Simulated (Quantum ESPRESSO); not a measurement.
```xyz
9
Lattice="5.1111 0.0000 0.0000 -2.5556 4.4264 0.0000 0.0000 0.0000 5.4305" Properties=species:S:1:pos:R:3 pbc="T T T"
Si    -1.2778     2.2132     1.8102
Si     2.5556     0.0000     0.0000
Si     1.2778     2.2132     3.6203
O      0.9651     3.5081     4.5254
O      2.5556     2.5899     2.7153
O     -0.9651     3.5081     0.9051
O      1.5904     0.9182     4.5254
O      0.0000     1.8365     2.7153
O      3.5207     0.9182     0.9051
```
The cell was made here from a computed Materials Project entry: strained by -2 % along the unique axis and by +1 % across it, atoms relaxed (PBE without dispersion, pw.x of a modified build of Quantum ESPRESSO, symmetry kept). The parent is SiO2 in P6₄22; whether this form has been observed was not checked. Stability against distortions was not tested.

A lattice sum over point charges, one formal value an element (Si +4, O -2), with no Sternheimer factor, costs far less than a self-consistent run. Taken along the main axis of each site's self-consistent tensor, it gives:

```tsv
site	V along that axis, point charges (a.u.)
Si (atoms 1, 2, 3)	0.027
O (atoms 4, 5, 6, 7, 8, 9)	0.445
```

Question: How do the values of the PAW reconstruction of the field gradient on a scalar-relativistic PBE ground state (Quantum ESPRESSO, JTH datasets) compare?

Answer: 
```
site  Vzz, PAW (a.u.)  PAW over point charges
----  ---------------  ----------------------
Si             -0.084                    -3.1
O               0.966                     2.2
```
Along that axis the sign differs on Si.  Cores are frozen. Against all-electron runs on small test molecules, this scheme's |Vzz| missed by −6 % on Si, −2 to +6 % on O.
